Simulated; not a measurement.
According to r²SCAN (plane waves, PAW), BiPt in the NiAs type structure (P6_3/mmc) relaxes to a = 4.379 Å, c = 5.539 Å. Its formation energy from the elements is -0.28 eV/atom, with no fitted shifts.

Electronic character: metallic (no gap).

The first step of the workflow began from a Materials Project structure, measured or hypothetical; the Crystallography Open Database files this formula in space group No. 194, but the cells were not matched. Its standing as an ambient phase is unchecked. The r²SCAN relaxation kept the symmetry of its start; whether a distortion lowers the energy is not shown. The run is not spin-polarised. Axis ratios of metals converge slowly with the k-mesh, so a and c are less sure than the volume. The references are the lowest solids computed at this level, not always the standard phases. Scalar-relativistic: spin–orbit coupling is off unless named, which matters more the heavier the elements.

Potentials: the later of the program's two PAW sets.
